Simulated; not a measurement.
MgSe:
```yaml
crystal:
  lattice:
    - [0.00000, 2.75417, 2.75417]
    - [2.75417, 0.00000, 2.75417]
    - [2.75417, 2.75417, 0.00000]
  atoms:
    - { symbol: Mg, position: [0.00000, 0.00000, 0.00000] }
    - { symbol: Se, position: [0.50000, 0.50000, 0.50000] }
```

Relaxed with PBE.

Give the optical modes at the zone centre with their infrared and Raman activity from DFPT, DFT-PBE with PAW potentials.

Transverse frequencies, without the LO–TO term; a row sums one degenerate level.

```
ω (cm⁻¹)  degeneracy  IR ((D/Å)²/amu)  Raman (Å⁴/amu)  activity  symmetry
--------  ----------  ---------------  --------------  --------  --------
172                3            22.95               0        IR       T1u
```

How high does the top mode go among those that the LO–TO term moves?

298 cm⁻¹ for q along x.

Space group Fm-3m (rock salt). The PBE relaxation kept the symmetry of its start; phonons on a q-mesh show no instability.

Potentials: the later of the program's two PAW sets.
